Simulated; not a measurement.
**Is this InSb2 stable against decomposition?**

Method: DFT PBE, scalar-relativistic, plane waves, PAW. Settings: cutoff 420 eV, Γ-centred meshes spaced at most about 0.3 Å⁻¹, and about 0.25 Å⁻¹ or finer for metals (2π included), Gaussian smearing. No spin polarisation.

The zero of energy is the elements' standard structures at the same level; no fitted shifts are applied.

These are static total energies at zero pressure. These runs have no spin–orbit coupling, which can matter for Sb.

The competitors are the elements and 5 reference phases of this chemical system (from databases or known types: In2Sb, In3Sb, In5Sb3, InSb, InSb3), relaxed at the same level; other known phases may be missing.

The candidate was reached from: Hg2Pt type (P4/mmm).

```cif
data_structure
_symmetry_space_group_name_H-M 'P 1'
_symmetry_Int_Tables_number 1
_cell_length_a 4.4139
_cell_length_b 4.4139
_cell_length_c 4.9950
_cell_angle_alpha 90.000
_cell_angle_beta 90.000
_cell_angle_gamma 90.000
_cell_volume 97.31
loop_
_atom_site_label
_atom_site_type_symbol
_atom_site_fract_x
_atom_site_fract_y
_atom_site_fract_z
_atom_site_occupancy
In1 In 0.00000 0.00000 0.00000 1
Sb1 Sb 0.00000 0.50000 0.50000 1
Sb2 Sb 0.50000 0.00000 0.50000 1
```

Q: Is it stable, and against what?

A: Not stable. Its formation energy is 0.133 eV/atom. The lowest competing mixture at this composition is this:

```csv
phase,space group,source,share of atoms,ΔE_f (eV/atom)
Sb,-,element,0.3333,-0.0015
InSb,F-43m (No. 216),COD,0.6667,-0.128
```

The lowest database cell of Sb (-0.0015) lies slightly below the reference, hence the non-zero entry.

The mixture lies at -0.086 eV/atom, and the candidate lies 0.22 eV/atom above it. The candidate matches no cell in the subsets of the Crystallography Open Database and the Materials Project at hand. A phase this far over the hull is unlikely to be made.
